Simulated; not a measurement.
The end point of a relaxation of ZrN. Calculation: PBEsol (plane waves to 420 eV, PAW, scalar-relativistic).

```xyz
4
Lattice="3.1684 0.0000 0.0000 -1.5842 2.7439 0.0000 0.0000 0.0000 5.6454" Properties=species:S:1:pos:R:3 pbc="T T T"
Zr     0.0000     0.0000     0.0000
Zr     0.0000     0.0000     2.8227
N      0.0000     1.8293     1.4114
N      1.5842     0.9146     4.2341
```

Problem. Determine the symmetry and give the standard cell with its independent sites.

Solution. Space group P6₃/mmc (No. 194); a = 3.1684 Å, b = 3.1684 Å, c = 5.6454 Å, α = 90.00°, β = 90.00°, γ = 120.00°

```json
[
 {"atom": "Zr", "site": "2a", "symmetry": "-3m.", "x": "0.0000", "y": "0.0000", "z": "0.0000"},
 {"atom": "N", "site": "2c", "symmetry": "-6m2", "x": "0.3333", "y": "0.6667", "z": "0.2500"}
]
```

This is the NiAs type.

Problem. Give the shortest distances between elements (the closest pairs, up to four, under 3.6 Å).

Solution. N–Zr 2.31 Å; Zr–Zr 2.82 Å; N–N 3.17 Å.

```json
{
  "volume_per_atom": "12.27 Å³",
  "band_gap": "zero (metallic)",
  "Density of states at the Fermi level": "about 0.41 states/eV/atom (0.05 eV Fermi–Dirac broadening, 17×17×8 k-mesh)"
}
```

No spin polarisation in the result.

The run could not lose the symmetry of its start; a randomly shaken copy of 8 atoms returns to this structure.

All atoms sit on sites fixed by symmetry, so only the cell could relax.

The first start was generated by placing the elements on the sites of a structure type. Materials Project lists a structure of ZrN in the same space group, P6₃/mmc (No. 194); the sites were not compared with it, nor with measured phases. Known forms of ZrN include space group No. 225.
